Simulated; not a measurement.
# A decomposition energy, worked out: TiGe4

These are results of DFT PBE, scalar-relativistic, plane waves, PAW, not measurements. All cells share a 420 eV cutoff and Γ-centred k meshes spaced at most about 0.3 Å⁻¹ (about 0.25 or finer for metals, 2π included). No spin polarisation.

Formation energies are uncorrected and refer to the elements' standard structures at the same level.

All energies are static (0 K, no zero-point motion).

A trial structure of TiGe4 (reached from: random cell; relaxed: space group P4/mmm (No. 123), a = 3.568 Å, c = 7.669 Å) has a formation energy of 0.167 eV/atom. It holds Ge–Ge bonds in all directions (shortest 2.52 Å). At its composition the lowest mixture among the elements and 6 reference phases computed alike (others may be missing) consists of these:

| phase | source | ΔE_f (eV/atom) |
| --- | --- | --- |
| Ge (solid) | element | -0.003 |
| TiGe2 (Fddd) | COD | -0.424 |

The lowest database cell of Ge (-0.003) lies slightly below the reference, hence the non-zero entry.

Question: Write the balanced decomposition and find its energy per atom, per formula unit and per mole of formula units.

Answer: Balancing Ti and Ge gives TiGe4 → 2 Ge + TiGe2. The left side holds 5 atoms, and the products take 2/5 (Ge) and 3/5 (TiGe2) of them. The mixture therefore lies at 2/5 × (-0.003) + 3/5 × (-0.424) = -0.256 eV/atom. The reaction energy is -0.256 − (0.167) = -0.423 eV/atom. Times 5 atoms that is -2.115 eV per TiGe4, and times 96.485 it is -204 kJ per mole of TiGe4. Decomposition is downhill, so the trial structure is unstable against this mixture.
